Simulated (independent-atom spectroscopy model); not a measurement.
## X-ray reflectivity of Nb₂O₅ / GaAs

Model calculation of the specular X-ray reflectivity by Parratt recursion with Névot-Croce roughness and Henke factors; no beam divergence or background; θ is the grazing angle of incidence, not 2θ. Photon energy 10000 eV; layers from the top.

```
layer  density (g/cm³)  thickness (nm)  roughness of its top (nm)
Nb₂O₅              4.2            2.69                       0.54
 GaAs             5.32       substrate                       0.15
```

(θ (°), log₁₀ R): (0.100, -0.01), (0.150, -0.02), (0.200, -0.03), (0.250, -0.42), (0.300, -1.24), (0.350, -1.70), (0.400, -2.06), (0.450, -2.36), (0.500, -2.63), (0.550, -2.87), (0.600, -3.09), (0.650, -3.29), (0.700, -3.46), (0.750, -3.60), (0.800, -3.73), (0.850, -3.84), (0.900, -3.94), (0.950, -4.03), (1.000, -4.11), (1.050, -4.20), (1.100, -4.28), (1.150, -4.37), (1.200, -4.45), (1.250, -4.55), (1.300, -4.65), (1.350, -4.76), (1.400, -4.87), (1.450, -5.00), (1.500, -5.13), (1.550, -5.28), (1.600, -5.44), (1.650, -5.62), (1.700, -5.81), (1.750, -6.03), (1.800, -6.28), (1.850, -6.58), (1.900, -6.94), (1.950, -7.37), (2.000, -7.70), (2.050, -7.57)

The reflectivity stays below one half from 0.25° on. Away from its ends the grid shows 1 minimum deeper than 0.02 in log₁₀ R, and log₁₀ R is -7.6 at 2.05°.
